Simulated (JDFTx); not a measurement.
An input for a modified build of JDFTx (Li(110), linear PCM (GLSSA13), water, 1 M KF; bohr, hartree) and the course of its log:

```
lattice \
  8.1894305172 0.0000000000 0.0000000000 \
  0.0000000000 5.7908018465 0.0000000000 \
  0.0000000000 0.0000000000 41.7629473542
coords-type Lattice
ion Li 0.0000000000 0.0000000000 -0.1386588400 0
ion Li 0.5000000000 0.5000000000 -0.0693294200 0
ion Li 0.0000000000 0.0000000000 0.0000000000 0
ion Li 0.5000000000 0.5000000000 0.0693294200 0
ion Li 0.0000000000 0.0000000000 0.1386588400 0
ion-species pseudo/li_pbe_v1.4.upf
elec-cutoff 20 100
elec-ex-corr gga-PBE
coulomb-interaction Slab 001
coulomb-truncation-embed 0 0 0
kpoint-folding 6 8 1
elec-smearing Fermi 0.01
elec-n-bands 18
electronic-scf nIterations 100 energyDiffThreshold 1e-08
fluid LinearPCM
pcm-variant GLSSA13
fluid-solvent H2O
fluid-cation K+ 1
fluid-anion F- 1
fluid-minimize nIterations 400 knormThreshold 1e-11
wavefunction read vac.wfns
elec-initial-eigenvals vac.eigenvals
dump-name f0.$VAR
dump End State Ecomponents EigStats BandEigs Forces ElecDensity IonicPositions Fillings Kpoints Dtot FluidDebug BoundCharge FluidDensity
```

```
[one cycle in 5 is shown, and the last three; fluid-solver lines are left out]
	FillingsUpdate:  mu: -0.089346339  nElectrons: 15.000000
SCF: Cycle:  0   F: -36.177652823945628   dF: -1.172e-02   |Residual|: 1.135e-02   |deigs|: 4.352e-03
	FillingsUpdate:  mu: -0.003217341  nElectrons: 15.000000
SCF: Cycle:  5   F: -35.808144183577163   dF: +3.686e-01   |Residual|: 5.418e-02   |deigs|: 2.560e-02
	FillingsUpdate:  mu: -0.069287968  nElectrons: 15.000000
SCF: Cycle: 10   F: -36.184426155354615   dF: +5.217e-03   |Residual|: 8.808e-03   |deigs|: 1.022e-02
	FillingsUpdate:  mu: +0.013425854  nElectrons: 15.000000
SCF: Cycle: 15   F: -35.022310642218699   dF: -4.128e-02   |Residual|: 9.142e-02   |deigs|: 1.805e-03
	FillingsUpdate:  mu: -0.056010896  nElectrons: 15.000000
SCF: Cycle: 20   F: -36.196759465131251   dF: -1.086e-02   |Residual|: 1.103e-02   |deigs|: 1.255e-02
	FillingsUpdate:  mu: -0.017614888  nElectrons: 15.000000
SCF: Cycle: 25   F: -36.147615008765847   dF: -1.285e-01   |Residual|: 2.976e-02   |deigs|: 8.053e-03
	FillingsUpdate:  mu: -0.010870620  nElectrons: 15.000000
SCF: Cycle: 30   F: -35.645407967113250   dF: -1.826e-01   |Residual|: 6.579e-02   |deigs|: 2.278e-03
	FillingsUpdate:  mu: -0.037979277  nElectrons: 15.000000
SCF: Cycle: 35   F: -36.214781409023033   dF: -1.429e-02   |Residual|: 1.600e-02   |deigs|: 6.477e-03
	FillingsUpdate:  mu: -0.023277958  nElectrons: 15.000000
SCF: Cycle: 40   F: -36.138606778889532   dF: +7.172e-02   |Residual|: 3.086e-02   |deigs|: 1.516e-02
	FillingsUpdate:  mu: -0.030724570  nElectrons: 15.000000
SCF: Cycle: 45   F: -36.192982200601413   dF: -6.994e-03   |Residual|: 2.095e-02   |deigs|: 2.074e-03
	FillingsUpdate:  mu: -0.038302881  nElectrons: 15.000000
SCF: Cycle: 50   F: -36.205056104109417   dF: +2.035e-03   |Residual|: 1.345e-02   |deigs|: 5.995e-03
	FillingsUpdate:  mu: -0.050112571  nElectrons: 15.000000
SCF: Cycle: 55   F: -36.218763664760125   dF: -9.284e-03   |Residual|: 1.360e-02   |deigs|: 6.850e-03
	FillingsUpdate:  mu: -0.047498742  nElectrons: 15.000000
SCF: Cycle: 60   F: -36.220289096747820   dF: -1.003e-02   |Residual|: 1.645e-02   |deigs|: 1.824e-03
	FillingsUpdate:  mu: -0.037759800  nElectrons: 15.000000
SCF: Cycle: 65   F: -36.212964980744864   dF: -6.596e-05   |Residual|: 1.583e-02   |deigs|: 3.845e-03
	FillingsUpdate:  mu: -0.036128364  nElectrons: 15.000000
SCF: Cycle: 70   F: -36.214796046564878   dF: -2.935e-03   |Residual|: 1.566e-02   |deigs|: 4.944e-03
	FillingsUpdate:  mu: -0.045780287  nElectrons: 15.000000
SCF: Cycle: 75   F: -36.223856541620357   dF: +2.142e-03   |Residual|: 1.530e-02   |deigs|: 3.617e-03
	FillingsUpdate:  mu: -0.027153833  nElectrons: 15.000000
SCF: Cycle: 80   F: -36.188367932226853   dF: +6.080e-03   |Residual|: 2.909e-02   |deigs|: 4.120e-03
	FillingsUpdate:  mu: -0.005096350  nElectrons: 15.000000
SCF: Cycle: 85   F: -36.160932589846816   dF: -4.320e-02   |Residual|: 3.032e-02   |deigs|: 1.714e-02
	FillingsUpdate:  mu: -0.023868961  nElectrons: 15.000000
SCF: Cycle: 90   F: -36.158927017308763   dF: -4.701e-01   |Residual|: 3.576e-02   |deigs|: 3.065e-02
	FillingsUpdate:  mu: -0.033480352  nElectrons: 15.000000
SCF: Cycle: 95   F: -36.175167426982291   dF: -1.905e-02   |Residual|: 3.162e-02   |deigs|: 9.751e-03
	FillingsUpdate:  mu: -0.023215599  nElectrons: 15.000000
SCF: Cycle: 97   F: -36.198594739898979   dF: +7.454e-03   |Residual|: 2.305e-02   |deigs|: 6.355e-03
	FillingsUpdate:  mu: -0.024303658  nElectrons: 15.000000
SCF: Cycle: 98   F: -36.192736235852337   dF: +5.859e-03   |Residual|: 2.574e-02   |deigs|: 2.968e-03
	FillingsUpdate:  mu: -0.020651281  nElectrons: 15.000000
SCF: Cycle: 99   F: -36.187090688248212   dF: +5.646e-03   |Residual|: 2.590e-02   |deigs|: 4.818e-03
SCF: None of the convergence criteria satisfied after 100 iterations.
IonicMinimize: Iter:   0  F: -36.187090688248212  |grad|_K:  0.000e+00
IonicMinimize: Converged (|grad|_K<1.000000e-04).
```

This run gave no converged result. The electronic loop ended without meeting its threshold, so the last energy, levels and forces aren't results.
